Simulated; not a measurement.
Y$_{2}$C:
Space group R-3m, hexagonal axes (No. 166); a = 3.607 Å, b = 3.607 Å, c = 18.424 Å, α = 90.00°, β = 90.00°, γ = 120.00°

| atom | site | symmetry | x | y | z |
|---|---|---|---|---|---|
| C | 3a | -3m | 0.0000 | 0.0000 | 0.0000 |
| Y | 6c | 3m | 0.0000 | 0.0000 | 0.2602 |
(The calculation used a cell of 3 atoms; values per cell refer to that cell.)

Relaxed at zero pressure with DFT-PBE with PAW potentials.

**Question.** The volume is lowered by 9 % and shape and atoms relax at that volume. What pressure results, and how do the axes share the change?

**Answer.** 6.7 GPa; a -2.6 %, b -2.6 %, c -4.1 %; the energy rises by 40 meV/atom.

**Question.** Give the new structure.

**Answer.** 
Space group R-3m, hexagonal axes (No. 166); a = b = 3.5142 Å, c = 17.6634 Å, α = β = 90.00°, γ = 120.00°

| atom | site | symmetry | x | y | z |
|---|---|---|---|---|---|
| C | 3a | -3m | 0.0000 | 0.0000 | 0.0000 |
| Y | 6c | 3m | 0.0000 | 0.0000 | 0.2574 |

The phase is kept; no other phase was compared at this pressure.

The workflow started from an entry of the Crystallography Open Database (COD). Its standing as an ambient phase is unchecked. The cell was relaxed with PBE under the symmetry of its start; its stability against distortions is not shown here. No spin polarisation was allowed.

Potentials: the later of the program's two PAW sets.
